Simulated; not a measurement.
**NiPt: computed property card**

NiPt:
```
NiPt
1.0
    1.35128     0.78016     4.23303
   -1.35128     0.78016     4.23303
    0.00000    -1.56033     4.23303
Ni Pt
1 1
Direct
  0.00000   0.00000   0.00000
  0.50000   0.50000   0.50000
```
The run is spin-polarised; directions of the spins, atom by atom: ↓ ↓ (about 0.98 μB on Ni and 0.27 μB on Pt).

Space group R-3m (No. 166); conventional cell a = 2.703 Å, b = 2.703 Å, c = 12.699 Å, α = 90.00°, β = 90.00°, γ = 120.00°.

Method: the unnamed program at the r²SCAN level (PAW). Structure relaxed to zero pressure with the same functional. Other levels are named where they apply.

### Cell and energy

```yaml
volume_per_atom: 13.39 Å³
density: 15.74 g/cm³
Formation energy from the elements (no fitted shifts): -0.11 eV/atom
```

### Electronic structure

```yaml
electronic_character: metallic (no gap)
Density of states at the Fermi level: 0.61 states/eV per atom (mean over ±0.08 eV)
```

### Magnetism

```yaml
magnetic_order: ferromagnetic
net_moment: 0.59 μB per atom
```

### Mechanics

```yaml
Bulk modulus (Birch–Murnaghan fit): 222 GPa
Pressure derivative B′: 5.0
```

### Charges

```yaml
bader_charges: Ni +0.38, Pt -0.38 e
```

The first step of the workflow began from a Materials Project structure, measured or hypothetical; the Crystallography Open Database copy checked does not list it. With Ni and Pt taken as one species the cell is close to fcc (Fm-3m) but compressed along the threefold axis, so it may be an ordered model of a mixed-site phase. The order here is of the CuPt type (L1₁), whereas the known ordered phase of NiPt is tetragonal, of the CuAu type (L1₀). Symmetry was held in the r²SCAN relaxation; whether a distortion lowers the energy is not shown. Spin order of the final state: ferromagnetic, chosen from 5 collinear starts compared on coarse meshes (ties went to the first, and starts can fall back to one state), not a proven ground state. Other orbital occupations within this spin state were not tried. For itinerant 3d metals, meta-GGAs of the SCAN family and hybrids are commonly reported to give too large moments. Axis ratios of metals converge slowly with the k-mesh, so a and c are less sure than the volume. The references are the lowest solids computed at this level, not always the standard phases. Scalar-relativistic: spin–orbit coupling is off unless named, which matters more the heavier the elements.

Potentials: the later of the program's two PAW sets.
